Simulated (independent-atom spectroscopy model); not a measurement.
**SmGe₂Pt: ion backscattering**

Material: SmGe₂Pt, density 10.292 g/cm³ (from a DFT-relaxed cell). Simulated ion backscattering from a thin film (Rutherford cross sections with L'Ecuyer screening, mean atomic weights, no energy loss or resonances); ideal resolution, and atoms about as light as the ion give no peak.

Input settings:

```yaml
task: "rbs"
elements: ["Sm", "Ge", "Pt"]
counts: [1, 2, 1]
density: 10.292   # g/cm^3
ion: "He"
ion_energy: 1.0   # MeV
scattering_angle: 170   # deg
```

Conditions: 1 MeV ⁴He ions, scattering angle 170°.

| energy (keV) | assignment | relative intensity | kinematic factor | cross section (b/sr) |
| --- | --- | --- | --- | --- |
| 803 | Ge | 34.3 | 0.8033 | 5.30 |
| 900 | Sm | 63.7 | 0.8997 | 19.7 |
| 922 | Pt | 100.0 | 0.9218 | 30.9 |

Task: How do the shares of the listed intensity compare with the atomic fractions?

Result: Pt: 50.5 % of the intensity, 25.0 % of the atoms; Sm: 32.2 % of the intensity, 25.0 % of the atoms; Ge: 17.3 % of the intensity, 50.0 % of the atoms. The Rutherford cross section grows roughly as Z².
